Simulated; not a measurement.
## How far is this ZnIn2O6 from the hull?

The calculation used DFT PBE, scalar-relativistic, plane waves, PAW. All cells share a 420 eV cutoff and Γ-centred k meshes spaced at most about 0.3 Å⁻¹ (about 0.25 or finer for metals, 2π included). Spin is collinear in cells that carry moments; the others ran without spin or lost their moments.

Formation energies are uncorrected and refer to the elements' standard structures at the same level (O₂ as a molecule).

Temperature and zero-point effects are left out. The magnetic state reached may not be the lowest.

The competitors are the elements and 8 reference phases of this chemical system (from databases or known types: In2O3, InO2, Zn3In2O6, Zn5O12, ZnIn2O4, ZnIn3, ZnO, ZnO2), relaxed at the same level; other known phases may be missing.

The candidate was reached from: perovskite family, AX3 layers stacked AB.

```cif
data_structure
_symmetry_space_group_name_H-M 'P 1'
_symmetry_Int_Tables_number 1
_cell_length_a 6.0616
_cell_length_b 6.0616
_cell_length_c 3.2645
_cell_angle_alpha 90.000
_cell_angle_beta 90.000
_cell_angle_gamma 120.000
_cell_volume 103.88
loop_
_atom_site_label
_atom_site_type_symbol
_atom_site_fract_x
_atom_site_fract_y
_atom_site_fract_z
_atom_site_occupancy
Zn1 Zn 0.00000 0.00000 0.50000 1
In1 In 0.33333 0.66667 0.77400 1
In2 In 0.66667 0.33333 0.22600 1
O1 O 0.81136 0.62272 0.71950 1
O2 O 0.37728 0.18864 0.71950 1
O3 O 0.81136 0.18864 0.71950 1
O4 O 0.18864 0.37728 0.28050 1
O5 O 0.62272 0.81136 0.28050 1
O6 O 0.18864 0.81136 0.28050 1
```

The lowest competing mixture at this composition:

```csv
phase,space group,source,share of atoms,ΔE_f (eV/atom)
O₂ gas,-,element,0.2222,0.000
In2O3,Ia-3 (No. 206),Materials Project,0.5556,-1.556
ZnO,P6_3mc (No. 186),Materials Project,0.2222,-1.424
```

**Question.** What are the hull's energy here, the candidate's formation energy and its margin?

**Answer.** The hull lies at -1.181 eV/atom, the weighted sum of the last column. The candidate has -0.459 eV/atom, which is 0.72 eV/atom above it. The candidate matches no cell in the subsets of the Crystallography Open Database and the Materials Project at hand. Such a cell could exist only far from equilibrium. It carries parallel moments up to 0.6 μB.
